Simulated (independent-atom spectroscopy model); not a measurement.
X-ray reflectivity of Hf / SiO₂ / Bi₂Se₃ / La₂O₃ / SiC

Calculated: specular X-ray reflectivity by Parratt recursion with Névot-Croce roughness and Henke factors; no beam divergence or background; θ is the grazing angle of incidence, not 2θ. Photon energy 8047.8 eV; layers from the top.

```
 layer  density (g/cm³)  thickness (nm)  roughness of its top (nm)
    Hf            12.01            50.3                       0.91
  SiO₂             2.11            23.3                       0.76
Bi₂Se₃             6.36            55.8                       0.32
 La₂O₃             5.81            1.66                       0.33
   SiC             3.21       substrate                       0.14
```

```tsv
θ (°)	log₁₀ R
0.06	-0.01
0.07	-0.01
0.08	-0.01
0.09	-0.02
0.1	-0.02
0.11	-0.02
0.12	-0.02
0.13	-0.02
0.14	-0.03
0.15	-0.03
0.16	-0.03
0.17	-0.03
0.18	-0.03
0.19	-0.04
0.2	-0.04
0.21	-0.04
0.22	-0.04
0.23	-0.05
0.24	-0.05
0.25	-0.05
0.26	-0.06
0.27	-0.06
0.28	-0.06
0.29	-0.07
0.3	-0.07
0.31	-0.08
0.32	-0.08
0.33	-0.09
0.34	-0.09
0.35	-0.10
0.36	-0.11
0.37	-0.12
0.38	-0.14
0.39	-0.15
0.4	-0.18
0.41	-0.21
0.42	-0.26
0.43	-0.35
0.44	-0.46
0.45	-0.57
0.46	-0.71
0.47	-0.83
0.48	-0.85
0.49	-0.92
0.5	-1.13
0.51	-1.24
0.52	-1.14
0.53	-1.11
0.54	-1.30
0.55	-1.57
0.56	-1.58
0.57	-1.45
0.58	-1.40
0.59	-1.53
0.6	-1.68
0.61	-1.80
0.62	-1.97
0.63	-1.87
0.64	-1.75
0.65	-1.70
```

The reflectivity stays below one half from 0.43° on. Away from its ends the grid shows 3 minima deeper than 0.02 in log₁₀ R, and log₁₀ R is -1.7 at 0.65°. Above the critical angle this step would barely resolve the fastest fringes.
